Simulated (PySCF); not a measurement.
A molecule has these computed properties:

- orbital gap (PBE/def2-TZVPD, PySCF; gas phase, geometry B3LYP-D3(BJ)/def2-SVP) = 4.23 eV
- mean static polarisability (PBE0/def2-TZVPD, PySCF; gas phase, geometry B3LYP-D3(BJ)/def2-SVP) = 91.6 bohr³
- highest occupied level (CAM-B3LYP/def2-TZVPD, PySCF; gas phase, geometry PBE0-D3(BJ)/def2-SVP) = -10.10 eV
- mean static polarisability (PBE/def2-TZVPD, PySCF; gas phase, geometry B3LYP-D3(BJ)/def2-SVP) = 95.0 bohr³
- highest occupied level (PBE0/def2-TZVPD, PySCF; gas phase, geometry B3LYP-D3(BJ)/def2-SVP) = -8.89 eV
- orbital gap (CAM-B3LYP/def2-TZVPD, PySCF; gas phase, geometry PBE0-D3(BJ)/def2-SVP) = 8.36 eV
- highest occupied level (PBE/def2-TZVPD, PySCF; gas phase, geometry B3LYP-D3(BJ)/def2-SVP) = -7.70 eV
- dipole moment (CAM-B3LYP/def2-TZVPD, PySCF; gas phase, geometry PBE0-D3(BJ)/def2-SVP) = 4.03 D
- dipole moment (PBE0/def2-TZVPD, PySCF; gas phase, geometry B3LYP-D3(BJ)/def2-SVP) = 3.98 D

Q: Which substance is it?
(A) H2BiF (SMILES [F][BiH2])
(B) BiF2+ (SMILES [F][Bi+][F])
(C) HAlClF (SMILES [F][AlH][Cl])
(D) BiCl3 (SMILES [Cl][Bi]([Cl])[Cl])

A: D, BiCl3 (SMILES [Cl][Bi]([Cl])[Cl]). The others differ: BiF2+ (SMILES [F][Bi+][F]) has mean static polarisability 30.4 bohr³ (PBE/def2-TZVPD, PySCF; gas phase, geometry PBE0-D3(BJ)/def2-TZVP) and highest occupied level -15.54 eV (PBE/def2-TZVPD, PySCF; gas phase, geometry PBE0-D3(BJ)/def2-TZVP); H2BiF (SMILES [F][BiH2]) has mean static polarisability 47.6 bohr³ (PBE0/def2-TZVPD, PySCF; gas phase, geometry B3LYP-D3(BJ)/def2-TZVP) and dipole moment 3.48 D (PBE0/def2-TZVPD, PySCF; gas phase, geometry B3LYP-D3(BJ)/def2-TZVP); HAlClF (SMILES [F][AlH][Cl]) has mean static polarisability 41.2 bohr³ (PBE/def2-TZVPD, PySCF; gas phase, geometry PBE-D3(BJ)/def2-TZVP) and orbital gap 6.07 eV (PBE/def2-TZVPD, PySCF; gas phase, geometry PBE-D3(BJ)/def2-TZVP).
